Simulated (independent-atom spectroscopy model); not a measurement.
## X-ray reflectivity of Au / Si

Model calculation of the specular X-ray reflectivity by Parratt recursion with Névot-Croce roughness and Henke factors; no beam divergence or background; θ is the grazing angle of incidence, not 2θ. Photon energy 8047.8 eV; layers from the top.

```
layer  density (g/cm³)  thickness (nm)  roughness of its top (nm)
   Au            18.48            40.6                       0.14
   Si             2.33       substrate                       0.93
```

(θ (°), log₁₀ R): (0.070, -0.01), (0.090, -0.01), (0.110, -0.02), (0.130, -0.02), (0.150, -0.03), (0.170, -0.03), (0.190, -0.03), (0.210, -0.04), (0.230, -0.04), (0.250, -0.05), (0.270, -0.05), (0.290, -0.06), (0.310, -0.06), (0.330, -0.07), (0.350, -0.07), (0.370, -0.08), (0.390, -0.09), (0.410, -0.10), (0.430, -0.11), (0.450, -0.13), (0.470, -0.15), (0.490, -0.18), (0.510, -0.22), (0.530, -0.30), (0.550, -0.43), (0.570, -0.59), (0.590, -0.74), (0.610, -0.84), (0.630, -1.01), (0.650, -1.06), (0.670, -1.12), (0.690, -1.32), (0.710, -1.35), (0.730, -1.32), (0.750, -1.47), (0.770, -1.65), (0.790, -1.58), (0.810, -1.55), (0.830, -1.72), (0.850, -1.90)

The reflectivity stays below one half from 0.55° on. Away from its ends the grid shows 2 minima deeper than 0.02 in log₁₀ R, and log₁₀ R is -1.9 at 0.85°.
